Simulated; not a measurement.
hypothetical BiB (zinc blende)

```xyz
2
Lattice="0.0000 2.7453 2.7453 2.7453 0.0000 2.7453 2.7453 2.7453 0.0000" Properties=species:S:1:pos:R:3 pbc="T T T"
Bi     1.3726     1.3726     1.3726
B      0.0000     0.0000     0.0000
```

Two coordinates are scanned: the volume, and the ratio of the stretch along z (the conventional c axis) to the stretch across it. Atoms keep their fractional coordinates.

These are r2SCAN (plane waves to 500 eV, PAW, scalar-relativistic) values and carry that method's errors. k mesh 10×10×10 (Γ-centred), Fermi-Dirac smearing 0.05 eV. Energies are smeared free energies. Stress and pressure are positive under compression. As the smearing reaches across the gap at some points, the response to shear is sensitive to the k mesh, so small differences along c/a are uncertain. BiB was placed on the zincblende prototype; in this space group it isn't among the measured cells at hand, so it is a hypothetical phase, unless it forms under other conditions. BiB was relaxed with its symmetry unable to fall. Spin-orbit coupling is left out, though Bi is heavy. ΔE is measured from the relaxed starting cell.

ΔE (meV/atom), with V/V₀ across and (c/a)/(c/a)₀ down:

```tsv
(c/a)/(c/a)₀ \ V/V₀	0.920	0.960	1.000	1.040	1.080
0.880	94	66	58	66	87
0.940	53	24	15	23	43
1.000	39	9	0	8	28
1.060	54	25	16	23	44
1.120	101	72	62	69	89
```

σzz (GPa), with V/V₀ across and (c/a)/(c/a)₀ down:

```
(c/a)/(c/a)₀ \ V/V₀  0.920  0.960  1.000  1.040  1.080
-------------------  -----  -----  -----  -----  -----
0.880                 14.1    9.7    6.2    3.3    0.9
0.940                 11.7    7.2    3.6    0.7   -1.7
1.000                  8.1    3.6    0.0   -2.8   -5.1
1.060                  3.4   -0.9   -4.3   -6.9   -8.9
1.120                 -1.9   -5.8   -8.8  -11.0  -12.6
```

Read from the data:

```
Property                                                                                           Value
-----------------------------------------------------  -------------------------------------------------
Shear modulus C′ = (C11 − C12)/2 (fit, atoms clamped)                                             50 GPa
Lowest place on the grid                                 V/V₀ = 1.000, (c/a)/(c/a)₀ = 1.000 (0 meV/atom)
Highest place on the grid                              V/V₀ = 0.920, (c/a)/(c/a)₀ = 1.120 (101 meV/atom)
```

The 25 points together took roughly 3 core-minutes.

(A scan under strain: stresses follow from slopes of the energy per volume, elastic moduli from its curvatures.)
